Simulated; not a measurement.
An unnamed-code run. Input:

Unnamed-code input:
```yaml
crystal:
  lattice:
    - [0.0, 3.2586729902, 3.2586729902]
    - [3.2586729902, 0.0, 3.2586729902]
    - [3.2586729902, 3.2586729902, 0.0]
  atoms:
    - { symbol: Mg, position: [0.75, 0.75, 0.75] }
    - { symbol: Mg, position: [0.25, 0.25, 0.25] }
    - { symbol: H, position: [0.7441333495, 0.7441333495, 0.2558666505] }
    - { symbol: H, position: [0.2558666505, 0.2558666505, 0.7441333495] }
    - { symbol: H, position: [0.2558666505, 0.7441333495, 0.7441333495] }
    - { symbol: H, position: [0.7441333495, 0.2558666505, 0.2558666505] }
    - { symbol: H, position: [0.7441333495, 0.2558666505, 0.7441333495] }
    - { symbol: H, position: [0.2558666505, 0.7441333495, 0.2558666505] }
    - { symbol: Ru, position: [0.0, 0.0, 0.0] }
kpoints:
  mp_grid: { grid: [7, 7, 7] }
  band_path:
    path:
      - [[0.0, 0.0, 0.0], [0.5, 0.0, 0.5], [0.625, 0.25, 0.625]]  # Γ-X-U
      - [[0.375, 0.375, 0.75], [0.0, 0.0, 0.0], [0.5, 0.5, 0.5], [0.5, 0.25, 0.75], [0.5, 0.0, 0.5]]  # K-Γ-L-W-X
      - [VBM, CBM]
    npoints: 18
basis: { xc_grid: 2 }
hamiltonian:
  xc: lda
  pseudopotentials: { kind: paw }
scf:
  n_extra_bands: 18
  convergence: { dr2_threshold: 0.0000000001 }
  occupations: { method: fixed }
checkpoint: { write: static.run }
output:
  forces: true
  stress: true
  eigenvalues: true
  cutoff_correction: 700 eV
  dos:
    e_range: [-15.0, 12.0]
    de: 0.05
    nscf_kmesh: { grid: [11, 11, 11] }
    projected: { site_lists: { cell: [H, Mg, Ru] } }
```

Output (shortened):

```
Pseudopotentials: kind: paw
Pseudopotential: Mg, paw, valence charge 10
Pseudopotential: H, paw, valence charge 1
Pseudopotential: Ru, paw, valence charge 16
Functional definition: SPW92
Crystal: 9 atoms, lattice volume = 69.207 Å³
Basis set: ecut = 420 eV, 1363 PW (Γ), exchange–correlation on 64×64×64 points (8 copies of the dense FFT grid, shifted against one another)
Bands: 39, of which v1, the nominal top of the filled ones, is band 21 counted from 1 (20 counted from 0)
Symmetry: 48 space group operations
Space group: Fm-3m (ITA 225), of the structure as read, at distance tolerance 4.1e-5 Å
k-points: 20 of 343
PAW frozen core: Mg, regenerated for the run's functional, and the local potential with it
PAW frozen core: Ru, regenerated for the run's functional, and the local potential with it
Initial wavefunctions: pseudopotential atomic-orbital guess
Eigensolver: davidson
Functional: x = slater, c = lda
SCF iter   1: F=—  HF=-9658.896593 eV  |F-HF|=—  |Δ(HF+E_count)|=         —  Δρ=1.34e-2  dr2=7.86e-2  ethr=1.77e-3  ⟨swp⟩=4.8  Hψ=2934  notcnv=0  defer=307
all-band conjugate gradients solve this SCF's bands
preconditioner: auto → none
SCF iter   2: F=—  HF=-9658.874805 eV  |F-HF|=—  |Δ(HF+E_count)|=   2.18e-2  Δρ=7.16e-3  dr2=4.94e-2  ethr=1.87e-4  ⟨swp⟩=3.0  Hψ=1386  notcnv=0  defer=314
SCF iter   3: F=—  HF=-9658.873176 eV  |F-HF|=—  |Δ(HF+E_count)|=   1.63e-3  Δρ=6.56e-3  dr2=4.57e-2  ethr=1.18e-4  ⟨swp⟩=2.2  Hψ=783  notcnv=0  defer=315
SCF iter   4: F=—  HF=-9658.864811 eV  |F-HF|=—  |Δ(HF+E_count)|=   8.37e-3  Δρ=5.42e-4  dr2=1.12e-4  ethr=1.09e-4  ⟨swp⟩=2.0  Hψ=772  notcnv=0  defer=309
SCF iter   5: F=—  HF=-9658.864804 eV  |F-HF|=—  |Δ(HF+E_count)|=   6.97e-6  Δρ=8.74e-5  dr2=6.97e-6  ethr=2.67e-7  ⟨swp⟩=2.0  Hψ=1011  notcnv=0  defer=267
SCF iter   6: F=—  HF=-9658.864802 eV  |F-HF|=—  |Δ(HF+E_count)|=   1.89e-6  Δρ=9.87e-6  dr2=1.69e-8  ethr=1.66e-8  ⟨swp⟩=1.9  Hψ=645  notcnv=0  defer=226
SCF iter   7: F=—  HF=-9658.864802 eV  |F-HF|=—  |Δ(HF+E_count)|=   6.59e-7  Δρ=1.77e-6  dr2=8.29e-10  ethr=4.03e-11  ⟨swp⟩=2.0  Hψ=985  notcnv=0  defer=226
SCF iter   8: F=-9658.864802 eV  HF=-9658.864802 eV  |F-HF|=1.82e-12  |Δ(HF+E_count)|=  8.91e-11  Δρ=1.27e-7  dr2=4.01e-12  ethr=1.00e-12  ⟨swp⟩=12.1  Hψ=4870  notcnv=0
SCF 1 converged in 8 iterations: F = -9658.864802 eV  dr2 = 4.01e-12
NSCF: frozen V_eff on 16 k-points
NSCF: frozen V_eff on 16 k-points
NSCF: frozen V_eff on 16 k-points
NSCF: frozen V_eff on 16 k-points
NSCF: frozen V_eff on 8 k-points
NSCF: frozen V_eff on 3 k-points
NSCF: frozen V_eff on 5 k-points
NSCF: frozen V_eff on 8 k-points
NSCF: frozen V_eff on 2 k-points
NSCF: frozen V_eff on 5 k-points
NSCF: frozen V_eff on 2 k-points
NSCF: frozen V_eff on 5 k-points
NSCF: frozen V_eff on 2 k-points
NSCF: frozen V_eff on 129 k-points
NSCF: frozen V_eff on 56 k-points
SCF converged after 8 iterations
Free energy (F): -9658.864802 eV
Harris-Foulkes:  -9658.864802 eV  (|F-HF|=1.82e-12)
Internal energy: -9658.864802 eV  (E = F + TS)
E sigma→0 (E₀):  -9658.864802 eV
Estimated correction to a cutoff of 700 eV: -0.012336 eV
Fermi energy:    6.923802 eV
--- Per-component energies (eV) ---
  E_band       = -920.716720
  E_kinetic    = 753.763982
  E_local      = -5271.151130  (includes V_loc(G=0)·N_el)
  E_nonlocal   = 546.753124
  E_hartree    = 1862.087779
  E_xc         = -304.431751
  E_vxc        = -388.630461  (∫ρ·V_xc dr)
  E_paw        = -3886.591581  (= ΣΔE_a)
  E_vpaw       = -285.620838  (= ΣTr[D̂ρ^β])
  E_aug_tail   = -0.006927  (compensation charges beyond the density's cutoff)
  E_ewald      = -3360.160941
  E_core_change = 0.872644  (= ΣΔE_core)
  E_smearing   =  0.000000  (= −TS)
  E_closure    = 0.000000  (closes the sum)
  Σ components = -9658.864802   (vs F -9658.864802, Δ=0.00e0)
  [band-id]    e_kinetic+e_local+e_nonlocal+2·e_hartree+e_vxc+e_vpaw+e_augmentation_tail = -920.716691   (vs E_band -920.716720, Δ=2.87e-5)
--- Forces (eV/Å), atoms counted from 1 ---
  atom   1  Mg     0.00000000     0.00000000     0.00000000
  atom   2  Mg     0.00000000     0.00000000     0.00000000
  atom   3  H      0.00000000     0.00000000    -0.00142171
  atom   4  H      0.00000000     0.00000000     0.00142171
  atom   5  H     -0.00142171     0.00000000     0.00000000
  atom   6  H      0.00142171     0.00000000     0.00000000
  atom   7  H      0.00000000    -0.00142171     0.00000000
  atom   8  H      0.00000000     0.00142171     0.00000000
  atom   9  Ru     0.00000000     0.00000000     0.00000000
  max |Σ_I F_I| component: 1.08e-18 eV/Å
--- Stress (GPa, compression-positive) ---
       -0.002001       0.000000       0.000000
        0.000000      -0.002001       0.000000
        0.000000       0.000000      -0.002001
  P = ⅓ Tr σ = -0.0020 GPa (-0.020 kbar)
  The stress holds the Pulay correction. Without it, at fixed plane waves, as pw.x and ABINIT print it: P = -0.1643 GPa
  The stress includes an estimate of the error left by incomplete SCF convergence (largest component  0.0000 GPa; it does not cover the PAW one-centre terms).
--- Band table (eV; the first three rows and the last of 20) ---
  k-point 0: bands = ["-66.3760", "-66.3735", "-63.4994", "-33.8164", "-33.8164", "-33.8164", "-33.8090", "-33.8090", "-33.8090", "-33.6301", "-33.6301", "-33.6301", "-1.4133", "3.3492", "3.3492", "5.9389", "5.9389", "5.9389", "5.9518", "5.9518", "5.9518", "13.8537", "13.9141", "13.9327", "13.9327", "13.9327", "14.4888", "14.4888", "14.4888", "14.6833", "14.6833", "17.5085", "22.4998", "22.4998", "25.8538", "25.8538", "25.8538", "27.6152", "27.6152"]
  k-point 1: bands = ["-66.3758", "-66.3737", "-63.4995", "-33.8213", "-33.8199", "-33.8199", "-33.8069", "-33.8069", "-33.8034", "-33.6313", "-33.6287", "-33.6287", "-1.1962", "3.2380", "3.2380", "4.9123", "5.7775", "5.7775", "6.3154", "6.3774", "6.3774", "12.7802", "13.2094", "13.2094", "13.9046", "14.0225", "14.0225", "14.7300", "15.3806", "16.2133", "16.2133", "18.5951", "21.4126", "21.4126", "25.7735", "25.7735", "25.8020", "26.0414", "27.3199"]
  k-point 2: bands = ["-66.3755", "-66.3740", "-63.4995", "-33.8253", "-33.8253", "-33.8234", "-33.8046", "-33.8046", "-33.8003", "-33.6334", "-33.6258", "-33.6258", "-0.5584", "3.0137", "3.0137", "3.4079", "5.9544", "5.9544", "6.3743", "6.7394", "6.7394", "11.6561", "12.3679", "12.3679", "13.8259", "14.1510", "14.1510", "16.0192", "17.6062", "17.8208", "17.8208", "19.8008", "19.8008", "20.5545", "23.0881", "25.1750", "25.1750", "26.5259", "26.5259"]
  k-point 19: bands = ["-66.3747", "-66.3746", "-63.4995", "-33.8429", "-33.8281", "-33.8173", "-33.8105", "-33.7969", "-33.7958", "-33.6345", "-33.6277", "-33.6171", "1.2725", "1.8394", "3.1296", "3.2010", "3.9251", "5.5347", "6.3611", "6.6302", "6.9173", "11.1063", "12.8676", "13.0445", "13.3481", "15.5540", "16.1602", "16.2602", "17.5258", "18.6560", "19.6688", "19.8614", "21.2916", "22.1148", "22.2042", "23.2537", "23.2598", "23.7545", "24.7513"]
  band table: 39 of 39 bands, residual norms ≤ 1.0e-3 eV
```

Cost: around 40 core-seconds (rough) on shared cores.

The workflow started from a Materials Project entry (that database holds measured and hypothetical structures alike); the Crystallography Open Database copy checked does not list it. Its standing as an ambient phase is unchecked. Symmetry was held in the LDA relaxation; phonons on a q-mesh show no instability. The run is not spin-polarised. Spin–orbit coupling is left out wherever it is not named.

Potentials: the later of the program's two PAW sets.

The unnamed code is a plane-wave DFT program.
